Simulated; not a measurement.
Si$_{2}$Mo:
Space group I4/mmm (No. 139); a = b = 3.1744 Å, c = 7.7780 Å, α = β = γ = 90.00°

```
atom  site  symmetry       x       y       z
----  ----  --------  ------  ------  ------
Si      4e       4mm  0.0000  0.0000  0.3352
Mo      2a     4/mmm  0.0000  0.0000  0.0000
```
(The calculation used a cell of 3 atoms; values per cell refer to that cell.)

Relaxed at zero pressure with LDA (plane waves, PAW).

Task: The volume is raised by 6 % and shape and atoms relax at that volume. What pressure results, and how do the axes share the change?

Result: -11.5 GPa; a 2.1 %, b 2.1 %, c 1.7 %; the energy rises by 30 meV/atom.

Task: Give the new structure.

Result: 
Space group I4/mmm (No. 139); a = 3.241 Å, b = 3.241 Å, c = 7.911 Å, α = 90.00°, β = 90.00°, γ = 90.00°

```
atom  site  symmetry       x       y       z
----  ----  --------  ------  ------  ------
Si      4e       4mm  0.0000  0.0000  0.3362
Mo      2a     4/mmm  0.0000  0.0000  0.0000
```

The phase is kept; no other phase was compared at this pressure.

The cell was relaxed with LDA under the symmetry of its start. No spin polarisation was allowed.

Potentials: the earlier of the program's two PAW sets. The files were generated under PBE; for other functionals the program regenerates the frozen cores, and for LDA and PBEsol the local potential too.
